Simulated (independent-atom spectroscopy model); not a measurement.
# Angle-resolved photoemission from 2.2 nm WS₂ on SiC

Calculated: angle-resolved photoelectron peak ratio of a uniform film on a substrate, with effective attenuation lengths from TPP-2M inelastic mean free paths (nominal band gaps) corrected for elastic scattering by the single-scattering albedo, Dirac-Hartree-Slater cross sections, magic-angle geometry in the dipole approximation. Angles are from the surface normal. Film WS₂ (7.12 g/cm³) on SiC (3.21 g/cm³), photon energy 1486.7 eV, peaks W 4d5/2 (film) and C 1s (substrate).

Attenuation lengths: 1.83 nm for the film peak in the film, 1.78 nm for the substrate peak in the film and 2.32 nm in the substrate.

The ratio is R = R∞·[1 − exp(−d/(L_f cos θ))]/exp(−d/(L_s cos θ)), with L_f and L_s the first two lengths and R∞ = 2.756 the ratio of the bulk signals, which holds the third.

| emission angle (°) | film/substrate ratio |
| --- | --- |
| 0 | 6.61 |
| 10 | 6.79 |
| 20 | 7.38 |
| 30 | 8.58 |
| 40 | 10.9 |
| 45 | 12.9 |
| 50 | 15.9 |
| 55 | 20.7 |
